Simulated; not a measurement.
Given:

Be₂C:
```
Be2C
1.0
    0.00000     2.16050     2.16050
    2.16050     0.00000     2.16050
    2.16050     2.16050     0.00000
Be C
2 1
Direct
  0.75000   0.75000   0.75000
  0.25000   0.25000   0.25000
  0.00000   0.00000   0.00000
```

This is the r²SCAN-relaxed structure.

Problem. All from r²SCAN in a plane-wave PAW code, unless another level is named. Estimate the static dielectric constant ε0 (ions relaxed, cell fixed).

Solution. 14.5.

Problem. And the Born charges (a third of the trace)?

Solution. Be +1.56, C -3.11 e.

Problem. What about the electronic dielectric constant ε∞ (DFPT)?

Solution. 6.57.

Space group Fm-3m (fluorite or antifluorite type). Symmetry was held in the r²SCAN relaxation; phonons on a q-mesh show no instability.

Potentials: the later of the program's two PAW sets.
